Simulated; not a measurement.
LiCl (rock salt, Fm-3m) under volume change, DFT-PBEsol with PAW potentials, scaled uniformly.

```json
[
 {"V (Å³/atom)": "14.770", "E − E(relaxed) (meV/atom)": "17.1", "P (GPa)": "4.08", "gap on the k-mesh (eV)": "6.71"},
 {"V (Å³/atom)": "15.257", "E − E(relaxed) (meV/atom)": "7.2", "P (GPa)": "2.50", "gap on the k-mesh (eV)": "6.68"},
 {"V (Å³/atom)": "15.743", "E − E(relaxed) (meV/atom)": "1.7", "P (GPa)": "1.15", "gap on the k-mesh (eV)": "6.54"},
 {"V (Å³/atom)": "16.230", "E − E(relaxed) (meV/atom)": "0.0", "P (GPa)": "0.01", "gap on the k-mesh (eV)": "6.35"},
 {"V (Å³/atom)": "16.717", "E − E(relaxed) (meV/atom)": "1.5", "P (GPa)": "-0.96", "gap on the k-mesh (eV)": "6.18"},
 {"V (Å³/atom)": "17.204", "E − E(relaxed) (meV/atom)": "5.7", "P (GPa)": "-1.79", "gap on the k-mesh (eV)": "6.02"},
 {"V (Å³/atom)": "17.691", "E − E(relaxed) (meV/atom)": "12.3", "P (GPa)": "-2.50", "gap on the k-mesh (eV)": "5.87"}
]
```

What does a third-order Birch–Murnaghan fit give for V₀, B₀ and B′?

V₀ = 16.24 Å³/atom, B₀ = 35.1 GPa, B′ = 4.3.

Reading from the table, how does the gap respond to pressure?

It widens under pressure, but not at a constant rate. Near equilibrium it rises from 6.18 eV at -0.96 GPa to 6.54 eV at 1.15 GPa. Under stronger compression the rise flattens, from 6.68 eV at 2.50 GPa to only 6.71 eV at 4.08 GPa (for the gap sampled on this mesh). One straight line through all the points would therefore understate the response near equilibrium.

Symmetry was held in the PBEsol relaxation.

Potentials: the later of the program's two PAW sets.
